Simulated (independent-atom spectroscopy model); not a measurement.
X-ray reflectivity of Sc / BN / WSe₂ / GaAs

Simulated: specular X-ray reflectivity by Parratt recursion with Névot-Croce roughness and Henke factors; no beam divergence or background; θ is the grazing angle of incidence, not 2θ. Photon energy 6930.3 eV; layers from the top.

```
layer  density (g/cm³)  thickness (nm)  roughness of its top (nm)
   Sc             2.65            6.76                        0.9
   BN             2.01            6.22                       0.77
 WSe₂              8.5            8.35                       0.92
 GaAs             5.32       substrate                       0.76
```

(θ (°), log₁₀ R): (0.100, -0.03), (0.150, -0.05), (0.200, -0.08), (0.250, -0.12), (0.300, -0.20), (0.350, -0.33), (0.400, -0.45), (0.450, -0.52), (0.500, -0.74), (0.550, -1.15), (0.600, -1.80), (0.650, -2.42), (0.700, -2.62), (0.750, -2.84), (0.800, -2.81), (0.850, -2.66), (0.900, -2.69), (0.950, -2.93), (1.000, -3.26), (1.050, -3.27), (1.100, -3.18), (1.150, -3.25), (1.200, -3.53), (1.250, -4.00), (1.300, -4.41), (1.350, -4.50), (1.400, -4.71), (1.450, -4.87), (1.500, -4.59), (1.550, -4.39), (1.600, -4.42), (1.650, -4.67), (1.700, -5.16), (1.750, -5.69), (1.800, -5.67), (1.850, -5.75), (1.900, -6.20), (1.950, -6.29), (2.000, -5.86), (2.050, -5.72), (2.100, -5.83), (2.150, -6.12), (2.200, -6.41), (2.250, -6.49), (2.300, -6.55), (2.350, -6.83), (2.400, -7.48), (2.450, -8.40), (2.500, -7.77), (2.550, -7.73)

The reflectivity stays below one half from 0.35° on. Away from its ends the grid shows 5 minima deeper than 0.02 in log₁₀ R, and log₁₀ R is -7.7 at 2.55°.
